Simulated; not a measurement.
# Is this In₂Cu stable against decomposition?

Method: DFT PBE, scalar-relativistic, plane waves, PAW. All cells share a 420 eV cutoff and Γ-centred k meshes spaced at most about 0.3 Å⁻¹ (about 0.25 or finer for metals, 2π included). No spin polarisation.

The zero of energy is the elements' standard structures at the same level; no fitted shifts are applied.

These are static total energies at zero pressure.

The competitors are the elements and 7 reference phases of this chemical system (from databases or known types: In2Cu, In3Cu, In3Cu7, In7Cu10, InCu, InCu2, InCu3), relaxed at the same level; some compounds that the Crystallography Open Database lists (In4Cu9) aren't among them, so the margin is a lower bound.

The candidate was reached from: VS2 type (P-3m1).

```cif
data_structure
_symmetry_space_group_name_H-M 'P 1'
_symmetry_Int_Tables_number 1
_cell_length_a 3.3878
_cell_length_b 3.3878
_cell_length_c 6.4698
_cell_angle_alpha 90.000
_cell_angle_beta 90.000
_cell_angle_gamma 120.000
_cell_volume 64.31
loop_
_atom_site_label
_atom_site_type_symbol
_atom_site_fract_x
_atom_site_fract_y
_atom_site_fract_z
_atom_site_occupancy
In1 In 0.66667 0.33333 0.70181 1
In2 In 0.33333 0.66667 0.29819 1
Cu1 Cu 0.00000 0.00000 0.00000 1
```

Problem. Is it stable, and against what?

Solution. Not stable. Its formation energy is 0.104 eV/atom. The lowest competing mixture at this composition is this:

| phase | space group | source | share of atoms | ΔE_f (eV/atom) |
| --- | --- | --- | --- | --- |
| In | - | element | 0.4333 | -0.0017 |
| In7Cu10 | C2/m (No. 12) | Materials Project | 0.5667 | -0.012 |

The lowest database cell of In (-0.0017) lies slightly below the reference, hence the non-zero entry.

The mixture lies at -0.008 eV/atom, and the candidate lies at least 112 meV/atom above it. The candidate matches no cell in the subsets of the Crystallography Open Database and the Materials Project at hand. Whether it is a true minimum wasn't tested by phonons. It has the cadmium iodide type.
